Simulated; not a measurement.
Consider the following.

TePd:
```cif
data_Pd2Te2
_chemical_formula_sum 'Te2 Pd2'
_space_group_name_H-M_alt 'P63/mmc'
_space_group_IT_number 194
_space_group_name_Hall '-P 6c 2c'
_cell_length_a 4.18571
_cell_length_b 4.18571
_cell_length_c 5.73809
_cell_angle_alpha 90.000
_cell_angle_beta 90.000
_cell_angle_gamma 120.000
loop_
_atom_site_label
_atom_site_type_symbol
_atom_site_symmetry_multiplicity
_atom_site_Wyckoff_symbol
_atom_site_fract_x
_atom_site_fract_y
_atom_site_fract_z
_atom_site_occupancy
Te1 Te 2 c 0.33333 0.66667 0.25000 1
Pd1 Pd 2 a 0.00000 0.00000 0.00000 1
```

This is the r²SCAN-relaxed structure.

Task: All from plane-wave PAW r²SCAN, unless another level is named. Give the electronic character.

Result: metallic (no gap).

Task: Predict the density of states at the Fermi level.

Result: 0.47 states/eV per atom (mean over ±0.08 eV).

Task: Predict the formation energy from the elements (no fitted shifts).

Result: -0.36 eV/atom.

Space group P6_3/mmc (NiAs type). The workflow started from a Materials Project entry (that database holds measured and hypothetical structures alike); the Crystallography Open Database files this formula in space group No. 194, but the cells were not matched. Whether it is the stable phase at ambient conditions was not checked. The cell was relaxed with r²SCAN under the symmetry of its start; its stability against distortions is not shown here. No spin polarisation was allowed. The references are the lowest solids computed at this level, not always the standard phases. Spin–orbit coupling is left out wherever it is not named.

Potentials: the earlier of the program's two PAW sets. The files were generated under PBE; for other functionals the program regenerates the frozen cores, and for LDA and PBEsol the local potential too.
